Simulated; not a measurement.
SiB₂Mo₅:
Space group I4/mcm (No. 140); a = b = 5.9985 Å, c = 11.0175 Å, α = β = γ = 90.00°

```csv
atom,site,symmetry,x,y,z
Si,4a,422,0.0000,0.0000,0.2500
B,8h,m.2m,0.3783,0.1217,0.0000
Mo,4c,4/m..,0.0000,0.0000,0.0000
Mo,16l,..m,0.1640,0.3360,0.1394
```
(The calculation used a cell of 16 atoms; values per cell refer to that cell.)

Relaxed at zero pressure with plane-wave PAW PBEsol.

The volume is raised by 3 % and shape and atoms relax at that volume. What pressure results, and how do the axes share the change?

-8.0 GPa; a 0.9 %, b 0.9 %, c 1.1 %; the energy rises by 9 meV/atom.

Give the new structure.


Space group I4/mcm (No. 140); a = b = 6.054 Å, c = 11.142 Å, α = β = γ = 90.00°

| atom | site | symmetry | x | y | z |
|---|---|---|---|---|---|
| Si | 4a | 422 | 0.0000 | 0.0000 | 0.2500 |
| B | 8h | m.2m | 0.3784 | 0.1216 | 0.0000 |
| Mo | 4c | 4/m.. | 0.0000 | 0.0000 | 0.0000 |
| Mo | 16l | ..m | 0.1642 | 0.3358 | 0.1387 |

The phase is kept; no other phase was compared at this pressure.

The workflow started from a Materials Project entry (that database holds measured and hypothetical structures alike); the Crystallography Open Database files this formula in space group No. 140, but the cells were not matched. Its standing as an ambient phase is unchecked. The PBEsol relaxation kept the symmetry of its start; its stability against distortions is not shown here. The run is not spin-polarised.

Potentials: the later of the program's two PAW sets.
